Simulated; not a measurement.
AlBO3 in space group R-3c (No. 167; Al on 6b, B on 6a, O on 18e) at seven volumes, DFT-PBEsol with PAW potentials, shape and atoms relaxed at each. One row is withheld.

```tsv
V (Å³/atom)	P (GPa)	gap on the k-mesh (eV)
7.228	24.10	5.88
7.466	14.79	5.87
7.704	6.81	5.84
7.943	0.00	5.80
8.181	-5.82	5.73
8.419	-10.79	5.61
8.657	?	?
```

Q: Fit the shown pressures and predict the withheld one.

A: P = (3/2)B₀(x^(7/2) − x^(5/2))[1 + (3/4)(B′ − 4)(x − 1)] with x = (V₀/V)^(2/3). Least squares on the six rows gives V₀ = 7.943 Å³/atom, B₀ = 209 GPa, B′ = 4.21. At V = 8.657, x = 0.9442 and P = -15.01 GPa. The run itself gave -15.02 GPa.

Q: Do the same for the gap.

A: A parabola in y = ln(V/V₀) gives E_g = 5.79 + (-2.2)y + (-14)y² eV; at y = 0.0861 that is 5.50 eV. The run gave 5.32 eV, so the parabola does not carry over to this volume: the gap falls faster on expansion than the fit allows. That alone does not tell whether the band edges move to other bands or points.

The first step of the workflow began from a Materials Project structure, measured or hypothetical; the Crystallography Open Database files this formula in space group No. 167, but the cells were not matched. Its standing as an ambient phase is unchecked. The cell was relaxed with PBEsol under the symmetry of its start; phonons on a q-mesh show no instability.

Potentials: the later of the program's two PAW sets.
